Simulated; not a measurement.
**Property card for RuW**

RuW:
```xyz
2
Lattice="2.7708 0.0000 0.0000 0.0000 2.7708 0.0000 0.0000 0.0000 3.7899" Properties=species:S:1:pos:R:3 pbc="T T T"
Ru     1.3854     1.3854     1.8949
W      0.0000     0.0000     0.0000
```

Space group P4/mmm (No. 123), L1₀ or tetragonal B2; conventional cell a = 2.771 Å, b = 2.771 Å, c = 3.790 Å, α = 90.00°, β = 90.00°, γ = 90.00°.

Method: plane-wave PAW PBEsol. Structure relaxed to zero pressure with the same functional. Other levels are named where they apply.

Cell and energy:

* **Volume per atom**: 14.55 Å³
* **Density**: 16.26 g/cm³
* **Formation energy from the elements (no fitted shifts)**: 0.056 eV/atom

Electronic structure:

- Electronic character = metallic (no gap)
- Density of states at the Fermi level = 0.98 states/eV per atom (mean over ±0.08 eV)
- Gap with spin–orbit coupling = none (metallic)

Mechanics:

Bulk modulus (Birch–Murnaghan fit): 329 GPa
Pressure derivative B′: 4.4
Elastic constants (relaxed ions, GPa): C11 = 565, C12 = 146, C13 = 268, C33 = 464, C44 = 170, C66 = 83.3
Mechanical stability: stable (all eigenvalues of C positive)
Hill bulk and shear moduli: 329 and 137 GPa
Young's modulus: 360 GPa
Poisson's ratio: 0.32
Debye temperature from the elastic constants: 396 K

Phonons:

Highest zone-centre frequency: 211 cm^-1
Zone-centre stability: no imaginary mode at Γ

The cell is a constructed one: a structure type filled with these elements; neither database checked (COD, Materials Project) lists it. Its standing as an ambient phase is unchecked. The PBEsol relaxation kept the symmetry of its start. The run is not spin-polarised. As this level gives no gap, shear constants depend on the k-mesh and smearing (Fermi–Dirac, 0.1 eV here). As this level gives no gap, phonon frequencies hold no LO–TO term and depend on the k-mesh and smearing (Fermi–Dirac, 0.1 eV here). Axis ratios of metals converge slowly with the k-mesh, so a and c are less sure than the volume. On the denser mesh and wider smearing of the elastic run this cell carries a stress of 0.8 GPa. The references are the lowest solids computed at this level, not always the standard phases. Spin–orbit coupling is left out wherever it is not named.

Potentials: the earlier of the program's two PAW sets. The files were generated under PBE; for other functionals the program regenerates the frozen cores, and for LDA and PBEsol the local potential too.
